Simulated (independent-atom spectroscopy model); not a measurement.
Model calculation of the angle-resolved photoelectron peak ratio of a uniform film on a substrate, with effective attenuation lengths from TPP-2M inelastic mean free paths (nominal band gaps) corrected for elastic scattering by the single-scattering albedo, Dirac-Hartree-Slater cross sections, magic-angle geometry in the dipole approximation. Angles are from the surface normal. Film AlN (3.05 g/cm³) on SiC (3.21 g/cm³), photon energy 1486.7 eV, peaks N 1s (film) and C 1s (substrate).

Attenuation lengths: 2.30 nm for the film peak in the film, 2.52 nm for the substrate peak in the film and 2.32 nm in the substrate.

Q: The model is R = R∞·[1 − exp(−d/(L_f cos θ))]/exp(−d/(L_s cos θ)), with L_f and L_s the lengths of the film and substrate peaks in the film, and R∞ = 1.674 the ratio of the two bulk signals. How thick is the film?

```
emission angle (°)  film/substrate ratio
                 0                  1.21
                10                  1.23
                20                  1.31
                30                  1.46
                40                  1.71
                45                  1.91
                50                  2.19
                55                  2.58
```

A: d = 1.3 nm. At normal emission 1 − exp(−d/L_f) = 0.431 and exp(−d/L_s) = 0.596, which gives R ≈ 1.21.
